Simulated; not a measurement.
Si (diamond, space group No. 227) at seven volumes, plane-wave PAW HSE06, scaled uniformly. One row is withheld.

| V (Å³/atom) | P (GPa) | gap on the k-mesh (eV) |
|---|---|---|
| 18.310 | 11.28 | 0.95 |
| 18.913 | ? | ? |
| 19.517 | 3.20 | 1.08 |
| 20.120 | 0.00 | 1.14 |
| 20.724 | -2.74 | 1.19 |
| 21.328 | -5.08 | 1.24 |
| 21.931 | -7.08 | 1.28 |

Task: Fit the shown pressures and predict the withheld one.

Result: P = (3/2)B₀(x^(7/2) − x^(5/2))[1 + (3/4)(B′ − 4)(x − 1)] with x = (V₀/V)^(2/3). Least squares on the six rows gives V₀ = 20.121 Å³/atom, B₀ = 98.3 GPa, B′ = 4.16. At V = 18.913, x = 1.0421 and P = 6.92 GPa. The run itself gave 6.93 GPa.

Task: Do the same for the gap.

Result: A parabola in y = ln(V/V₀) gives E_g = 1.14 + (1.8)y + (-2)y² eV; at y = -0.0619 that is 1.02 eV. The run gave 1.02 eV.

Space group Fd-3m (diamond). Symmetry was held in the HSE06 relaxation.

Potentials: the earlier of the program's two PAW sets. The files were generated under PBE; for other functionals the program regenerates the frozen cores, and for LDA and PBEsol the local potential too.
